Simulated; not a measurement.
A starting guess for AlN:

```
CELL_PARAMETERS angstrom
      5.23230     0.00000     0.00000
      0.00000     5.23230     0.00000
      0.00000     0.00000     5.23230
ATOMIC_POSITIONS crystal
  Al 0.25000 0.00000 0.50000
  Al 0.50000 0.25000 0.00000
  Al 0.50000 0.75000 0.00000
  Al 0.75000 0.00000 0.50000
  Al 0.00000 0.50000 0.75000
  Al 0.00000 0.50000 0.25000
  N  0.25000 0.50000 0.00000
  N  0.00000 0.25000 0.50000
  N  0.00000 0.75000 0.50000
  N  0.75000 0.50000 0.00000
  N  0.50000 0.00000 0.75000
  N  0.50000 0.00000 0.25000
```

Question: What pressure does PBE in a plane-wave PAW code find here?

Answer: 14.4 GPa.

Question: Cell and atoms are relaxed under the start's symmetry. What changes?

Answer: The volume grows by 8.2 % and the energy changes by -42 meV/atom; space group Pm-3n. Structure at the end of this first relaxation, on a coarse k-mesh:
```
CELL_PARAMETERS angstrom
      5.37230     0.00000     0.00000
      0.00000     5.37230     0.00000
      0.00000     0.00000     5.37230
ATOMIC_POSITIONS crystal
  Al 0.25000 0.00000 0.50000
  Al 0.50000 0.25000 0.00000
  Al 0.50000 0.75000 0.00000
  Al 0.75000 0.00000 0.50000
  Al 0.00000 0.50000 0.75000
  Al 0.00000 0.50000 0.25000
  N  0.25000 0.50000 0.00000
  N  0.00000 0.25000 0.50000
  N  0.00000 0.75000 0.50000
  N  0.75000 0.50000 0.00000
  N  0.50000 0.00000 0.75000
  N  0.50000 0.00000 0.25000
```

The start of the workflow was typed in or built on a structure type; neither database checked (COD, Materials Project) lists it. It is not the phase usual at ambient conditions (wurtzite, space group No. 186). Symmetry was held in the PBE relaxation; its stability against distortions is not shown here.

Potentials: the later of the program's two PAW sets.
